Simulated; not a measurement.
A geometry of Na2S away from equilibrium: step 2 of the relaxation of a relaxed Na2S cell with one Na and one S atom exchanged in a cell of 6 atoms. Calculation: PBE (plane waves to 420 eV, PAW, scalar-relativistic). Γ-centred k-mesh 3×6×6 on the run's cell (coarser than for final values), Fermi–Dirac smearing 0.05 eV. The plane waves were selected for a different cell earlier on the path.

```xyz
6
Lattice="0.0676 6.6335 6.6335 3.3506 0.0000 3.3506 3.3506 3.3506 0.0000" Properties=species:S:1:pos:R:3 pbc="T T T"
S      1.6695     1.6810     1.6810
Na     1.6625     5.0386     5.0386
Na     5.1643     4.8874     4.8874
Na     4.9902     8.4120     8.4120
S      0.0099    -0.0099    -0.0099
Na     0.0747     3.2758     3.2758
```

Problem. What forces act on the atoms (eV/Å)?

Solution. 
| atom | Fx | Fy | Fz |
|---|---|---|---|
| S1 | -0.28 | 0.28 | 0.28 |
| Na2 | -0.37 | 0.37 | 0.37 |
| Na3 | 0.61 | -0.61 | -0.61 |
| Na4 | -0.58 | 0.58 | 0.58 |
| S5 | 0.31 | -0.31 | -0.31 |
| Na6 | 0.31 | -0.31 | -0.31 |

The path ends in R3m (No. 160). No spin polarisation in the result.

The run could not lose the symmetry of its start.

The runs began from a structure in Materials Project; this end point is another cell, not compared with measured phases.
